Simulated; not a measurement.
Ge₂Mo:
```
Ge2Mo
1.0
    0.00000     4.37560     4.40925
    2.42063     0.00000     4.40925
    2.42063     4.37560     0.00000
Ge Mo
4 2
Direct
  0.66326   0.33674   0.66326
  0.33674   0.66326   0.33674
  0.58674   0.91326   0.58674
  0.91326   0.58674   0.91326
  0.00000   0.00000   0.00000
  0.25000   0.25000   0.25000
```

This is the PBE-relaxed structure.

All from PBE (plane waves, PAW), unless another level is named. Give the electronic character.

metallic (no gap).

Next, the formation energy from the elements (no fitted shifts)?

-0.047 eV/atom.

Next, the density of states at the Fermi level?

0.15 states/eV per atom (mean over ±0.08 eV).

Space group Fddd. The cell is a constructed one: a structure type filled with these elements; neither database checked (COD, Materials Project) lists it. COD files the formula under space group No. 62. Its standing as an ambient phase is unchecked. The cell was relaxed with PBE under the symmetry of its start; its stability against distortions is not shown here. The run is not spin-polarised. The references are the lowest solids computed at this level, not always the standard phases. Scalar-relativistic: spin–orbit coupling is off unless named, which matters more the heavier the elements.

Potentials: the earlier of the program's two PAW sets.
